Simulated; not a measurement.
Polymorphs of CuCl, each relaxed with PBEsol in a plane-wave PAW code:

A: zinc blende (F-43m), a = b = c = 5.290 Å, α = β = γ = 90.00°

B: CsCl type (Pm-3m), a = b = c = 3.116 Å, α = β = γ = 90.00°

C: Pnma, a = 7.227 Å, b = 3.735 Å, c = 5.515 Å, α = β = γ = 90.00°

D: P3_121, a = b = 3.981 Å, c = 8.967 Å, α = β = 90.00°, γ = 120.00°

Put the candidates in order of energy per atom at 0 K, lowest first, for PBEsol.

A (+0 meV/atom), C (+34 meV/atom), D (+86 meV/atom), B (+420 meV/atom)

Give each one's gap.

A 0.55 eV; B no gap; C 0.64 eV; D 2.06 eV.

Typed or built starts, not in the databases checked: B; C; D. Not the usual ambient phase: B; C; D. Began spin-polarised and lost the moments: B; C; D. Unstable at this level: B. All cells were relaxed under the symmetry of their starts (and spin orders); stability against distortions was not tested throughout. Rows with no word on spin ran without spin polarisation.

Energies hold the estimated change up to a 700 eV cutoff; steps of a few meV lie near the error of the meshes.

Potentials: the later of the program's two PAW sets.
